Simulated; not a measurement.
Ti5Si3:
```xyz
16
Lattice="7.4702 0.0000 0.0000 -3.7351 6.4693 0.0000 0.0000 0.0000 5.1293" Properties=species:S:1:pos:R:3 pbc="T T T"
Ti     0.0000     4.3129     0.0000
Ti     3.7351     2.1564     0.0000
Ti     3.7351     2.1564     2.5647
Ti     0.0000     4.3129     2.5647
Ti     1.8701     0.0000     1.2823
Ti     5.6001     0.0000     3.8470
Ti     0.9350     1.6195     3.8470
Ti     2.8000     4.8498     1.2823
Ti    -0.9350     1.6195     1.2823
Ti    -2.8000     4.8498     3.8470
Si     4.5426     0.0000     1.2823
Si     2.9276     0.0000     3.8470
Si     2.2713     3.9340     3.8470
Si     1.4638     2.5354     1.2823
Si    -2.2713     3.9340     1.2823
Si    -1.4638     2.5354     3.8470
```

Relaxed with PBE. Special points in fractions of this cell's reciprocal vectors: Γ (0.000, 0.000, 0.000); M (0.500, 0.000, 0.000); K (0.333, 0.333, 0.000); A (0.000, 0.000, 0.500); L (0.500, 0.000, 0.500); H (0.333, 0.333, 0.500).

**Question.** List the band energies nearest the Fermi level at these points for PBE (plane waves, PAW).

**Answer.** In eV from the Fermi level; about four levels below and three above (degenerate sets whole), none deeper than 8.9 eV; points with the same levels are listed once.

```csv
k,below,above
Γ,-0.93 -0.59 -0.59 -0.45,0.22 0.22 0.49 0.49
M,-0.58 -0.51 -0.31 -0.20,0.11 0.46 0.58
K,-0.46 -0.46 -0.41 -0.03 -0.03,0.53 0.53 0.59
A,-0.88 -0.88 -0.88 -0.88,0.37 0.37 0.39 0.39 0.39 0.39
L,-0.39 -0.39 -0.14 -0.14,0.51 0.51 0.59 0.59 0.59 0.59
H,-0.52 -0.52 -0.52 -0.52 -0.14 -0.14,0.38 0.38 0.38 0.38
```

Space group P6_3/mcm. The workflow started from a Materials Project entry (that database holds measured and hypothetical structures alike); the Crystallography Open Database files this formula in space group No. 193, but the cells were not matched. Its standing as an ambient phase is unchecked. Symmetry was held in the PBE relaxation; whether a distortion lowers the energy is not shown. The run is not spin-polarised.

Potentials: the later of the program's two PAW sets.
